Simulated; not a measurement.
La₂In:
```cif
data_In2La4
_chemical_formula_sum 'La4 In2'
_space_group_name_H-M_alt 'P 1'
_space_group_IT_number 1
_cell_length_a 5.65711
_cell_length_b 5.65711
_cell_length_c 7.16371
_cell_angle_alpha 90.000
_cell_angle_beta 90.000
_cell_angle_gamma 120.000
loop_
_space_group_symop_operation_xyz
  'x, y, z'
loop_
_atom_site_label
_atom_site_type_symbol
_atom_site_fract_x
_atom_site_fract_y
_atom_site_fract_z
_atom_site_occupancy
La1 La 0.00000 0.00000 0.00000 1
La2 La 0.00000 0.00000 0.50000 1
La3 La 0.66667 0.33333 0.25000 1
La4 La 0.33333 0.66667 0.75000 1
In1 In 0.33333 0.66667 0.25000 1
In2 In 0.66667 0.33333 0.75000 1
```
The run started spin-polarised and ended ferromagnetic, with 1.87 μB per cell in r²SCAN.

Relaxed with r²SCAN.

Problem. Which orbitals make up the states near the Fermi level in DFT-r²SCAN with PAW potentials?

Solution. Within 0.5 eV of the Fermi level: La 5d 69 %, In 5p 16 %, La 4f 8 %. Projections are on Löwdin-orthogonalised atomic valence shells; empty p or d shells of many metals are not among them.

Problem. Tabulate the density of states.

Solution. States/eV per cell of 6 atoms, in 0.25 eV bins, energy from the Fermi level.

| E (eV) | total | La 5d | La 4f | In 5p |
|---|---|---|---|---|
| -7.85 | 0.00 | 0.00 | 0.00 | 0.00 |
| -7.60 | 0.00 | 0.00 | 0.00 | 0.00 |
| -7.35 | 0.00 | 0.00 | 0.00 | 0.00 |
| -7.10 | 0.00 | 0.00 | 0.00 | 0.00 |
| -6.85 | 0.00 | 0.00 | 0.00 | 0.00 |
| -6.60 | 0.00 | 0.00 | 0.00 | 0.00 |
| -6.35 | 0.00 | 0.00 | 0.00 | 0.00 |
| -6.10 | 0.34 | 0.00 | 0.00 | 0.00 |
| -5.85 | 0.70 | 0.02 | 0.00 | 0.01 |
| -5.60 | 1.24 | 0.08 | 0.01 | 0.02 |
| -5.35 | 3.42 | 0.74 | 0.02 | 0.04 |
| -5.10 | 8.50 | 2.39 | 0.08 | 0.07 |
| -4.85 | 1.80 | 0.50 | 0.02 | 0.01 |
| -4.60 | 0.00 | 0.00 | 0.00 | 0.00 |
| -4.35 | 0.00 | 0.00 | 0.00 | 0.00 |
| -4.10 | 0.00 | 0.00 | 0.00 | 0.00 |
| -3.85 | 0.00 | 0.00 | 0.00 | 0.00 |
| -3.60 | 0.00 | 0.00 | 0.00 | 0.00 |
| -3.35 | 0.00 | 0.00 | 0.00 | 0.00 |
| -3.10 | 0.00 | 0.00 | 0.00 | 0.00 |
| -2.85 | 0.00 | 0.00 | 0.00 | 0.00 |
| -2.60 | 0.09 | 0.03 | 0.00 | 0.03 |
| -2.35 | 1.63 | 0.59 | 0.01 | 0.51 |
| -2.10 | 4.97 | 2.17 | 0.05 | 1.60 |
| -1.85 | 5.94 | 2.62 | 0.08 | 2.01 |
| -1.60 | 3.82 | 1.94 | 0.07 | 1.21 |
| -1.35 | 5.13 | 2.83 | 0.14 | 1.57 |
| -1.10 | 8.02 | 4.73 | 0.29 | 2.30 |
| -0.85 | 7.20 | 3.98 | 0.27 | 2.29 |
| -0.60 | 7.02 | 3.70 | 0.32 | 2.41 |
| -0.35 | 5.46 | 3.23 | 0.35 | 1.49 |
| -0.10 | 7.50 | 5.39 | 0.55 | 1.11 |
| 0.15 | 6.03 | 4.39 | 0.56 | 0.71 |
| 0.40 | 6.10 | 4.48 | 0.71 | 0.52 |
| 0.65 | 7.35 | 5.44 | 1.00 | 0.47 |
| 0.90 | 8.60 | 5.59 | 1.90 | 0.59 |
| 1.15 | 5.39 | 2.71 | 2.01 | 0.34 |
| 1.40 | 10.34 | 4.21 | 5.25 | 0.34 |
| 1.65 | 19.41 | 4.35 | 13.91 | 0.34 |

Space group P6_3/mmc. The first step of the workflow began from a Materials Project structure, measured or hypothetical; the Crystallography Open Database copy checked does not list it. With La and In taken as one species the cell has the higher symmetry P6/mmm, so it may be an ordered model of a mixed-site phase. Its standing as an ambient phase is unchecked. The r²SCAN relaxation kept the symmetry of its start; its stability against distortions is not shown here. The final state is ferromagnetic, chosen from 3 collinear starts compared on coarse meshes (ties went to the first, and starts can fall back to one state), not a proven ground state. Other orbital occupations within this spin state were not tried. Spin–orbit coupling is left out wherever it is not named.

Potentials: the earlier of the program's two PAW sets. The files were generated under PBE; for other functionals the program regenerates the frozen cores, and for LDA and PBEsol the local potential too.
